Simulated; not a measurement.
# PbF$_{4}$: F jump into a vacancy

These are results of an electronic-structure code, DFT PBE+D3(BJ), scalar-relativistic, plane waves, PAW, not measurements. The runs took a 420 eV cutoff, a Γ-centred 4×4×4 mesh and Gaussian smearing (0.05 eV). Spin–orbit coupling is left out, which can shift energies with elements as heavy as these. No spin polarisation.

The perfect supercell:

```
CELL_PARAMETERS angstrom
-4.35336 -4.35336 0.00000
-4.35336 4.35336 0.00000
0.00000 0.00000 -8.21593
ATOMIC_POSITIONS crystal
Pb 0.00000 0.00000 0.00000
Pb 0.00000 0.50000 0.50000
Pb 0.50000 0.50000 0.00000
Pb 0.50000 0.00000 0.50000
F 0.50000 0.00000 0.25770
F 0.50000 0.50000 0.75770
F 0.00000 0.50000 0.25770
F 0.00000 0.00000 0.75770
F 0.50000 0.00000 0.74230
F 0.50000 0.50000 0.24230
F 0.00000 0.50000 0.74230
F 0.00000 0.00000 0.24230
F 0.25000 0.25000 0.50000
F 0.25000 0.75000 0.00000
F 0.75000 0.75000 0.50000
F 0.75000 0.25000 0.00000
F 0.25000 0.75000 0.50000
F 0.25000 0.25000 0.00000
F 0.75000 0.25000 0.50000
F 0.75000 0.75000 0.00000
```

Atom 5 (F) is removed, leaving a vacancy without charge, and atom 13 jumps 2.95 Å into it. The vacancy and the half-way point are each relaxed at fixed cell, keeping their symmetry. The supercell is small. The vacancy cell reads metallic on the mesh, and any unpaired electron is treated without spin.

Question: How high does the half-way point lie?

Answer: Symmetry doesn't hold the atom half-way in this supercell: it slides off along the path as the atoms relax and falls back to its own site, so this start gives no barrier.

Cost: 2 runs of about 39 core-minutes in all, on Arm Neoverse V1 (shared hosts).